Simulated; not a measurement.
The relaxed structure here is a generated cell of Ta2Si: the first start was made by placing the elements on the sites of a structure type, and the end was not matched to a known phase here, so it may be hypothetical.

A relaxed structure of Ta$_{2}$Si. Space group Cmcm (No. 63). The numbers are results of r2SCAN (plane waves to 500 eV, PAW, scalar-relativistic), not measurements.

```xyz
6
Lattice="1.8564 -4.8782 0.0000 1.8564 4.8782 0.0000 0.0000 0.0000 5.4658" Properties=species:S:1:pos:R:3 pbc="T T T"
Si     1.8564    -1.2037     1.3665
Si     1.8564     1.2037     4.0994
Ta     0.0000     0.0000     0.0000
Ta     0.0000     0.0000     2.7329
Ta     1.8564    -1.8815     4.0994
Ta     1.8564     1.8815     1.3665
```

```json
{
  "volume_per_atom": "16.50 Å³",
  "density": "13.08 g/cm³",
  "band_gap": "zero (metallic)",
  "Density of states at the Fermi level": "about 0.23 states/eV/atom (0.05 eV Fermi–Dirac broadening, 13×13×9 k-mesh)",
  "shortest_distances": "Si–Ta 2.58 Å; Ta–Ta 2.73 Å",
  "k-mesh": "13×13×9"
}
```

Band energies at high-symmetry points (eV from the Fermi level; labels of this space group; no spin-orbit coupling), from −5 eV up to 2.1 eV:

```tsv
point	energies
Γ	-4.18 -3.46 -3.10 -2.96 -2.31 -2.10 -1.97 -1.91 -1.13 -0.88 1.41 1.51 1.77
Y	-3.98 -3.69 -3.68 -2.67 -2.45 -2.33 -1.24 -0.54 -0.43 -0.29 -0.08 0.26 0.66 0.77 1.49
C0	-3.89 -3.41 -3.39 -3.17 -3.06 -2.81 -1.92 -1.68 -0.59 -0.33 1.20
Σ0	-3.89 -3.41 -3.39 -3.17 -3.06 -2.81 -1.92 -1.68 -0.59 -0.33 1.20
Z	-4.87 -4.87 -4.19 -4.19 -3.32 -3.32 -2.11 -2.11 -1.14 -1.14 -1.05 -1.05 1.33 1.33 1.39 1.39
A0	-4.51 -4.51 -3.42 -3.42 -2.35 -2.35 -1.45 -1.45 -0.68 -0.68 0.83 0.83
E0	-4.51 -4.51 -3.42 -3.42 -2.35 -2.35 -1.45 -1.45 -0.68 -0.68 0.83 0.83
T	-3.01 -3.01 -2.96 -2.96 -2.73 -2.73 -1.14 -1.14 -0.66 -0.66 1.18 1.18 1.21 1.21
```

No spin polarisation in the result.

It was reached from a disturbed copy of a P6₃/mmc (No. 194) cell (AFLOW prototype AB2_hP6_194_c_ad (B8_2, as in InNi2)), against which it lies -0.20 eV/atom.
